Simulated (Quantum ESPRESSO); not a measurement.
```
Rb2O
1.0
    2.37599     1.37178     3.93209
   -2.37599     1.37178     3.93209
    0.00000    -2.74355     3.93209
O Rb
1 2
Cartesian
  0.00000   0.00000   0.00000
  0.00000   0.00000   2.94775
  0.00000   0.00000   8.84852
```

The PBEsol cell relaxed from Materials Project entry mp-753746 was given an isotropic strain of +1 % on all lattice vectors, and the atoms were relaxed again.

**Question.** What does PBEsol (pw.x of Quantum ESPRESSO, ONCV potentials, no spin-orbit coupling) give for the electronic structure near the Fermi level?

**Answer.** The PBEsol gap is indirect, 1.40 eV, from F to Γ; the smallest direct gap is 2.07 eV. 

The structure is a Materials Project entry; no match was found in the copy of COD used, and its stability was not checked.
